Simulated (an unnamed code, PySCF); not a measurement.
# What different calculations give for BeCl+ (SMILES [Be+][Cl])

```tsv
quantity	value	level	conditions
highest occupied level	-19.17 eV	HF/def2-TZVPD, PySCF	[1]
highest occupied level	-17.37 eV	M06-2X/def2-TZVPD, PySCF	[1]
highest occupied level	-14.79 eV	PBE/def2-TZVPD, PySCF	[1]
mean static polarisability	19.5 bohr³	HF/def2-TZVPD, PySCF	[1]
mean static polarisability	20.9 bohr³	M06-2X/def2-TZVPD, PySCF	[1]
mean static polarisability	22.3 bohr³	PBE/def2-TZVPD, PySCF	[1]
orbital gap	11.17 eV	HF/def2-TZVPD, PySCF	[1]
orbital gap	7.17 eV	M06-2X/def2-TZVPD, PySCF	[1]
orbital gap	3.38 eV	PBE/def2-TZVPD, PySCF	[1]
vertical electron affinity (to the doublet; negative means unbound)	8.61 eV	CCSD(T)/CBS(def2-TZVPPD,def2-QZVPPD), the unnamed code	[2]
vertical ionisation energy (to the doublet)	19.12 eV	CCSD(T)/CBS(def2-TZVPPD,def2-QZVPPD), the unnamed code	[2]
```

[1] gas phase, geometry B3LYP-D3(BJ)/def2-TZVPD. [2] geometry B3LYP-D3(BJ)/def2-TZVP (unnamed code). Frozen core, no spin-orbit coupling.

Each value carries the errors of the level beside it; levels differ from row to row.
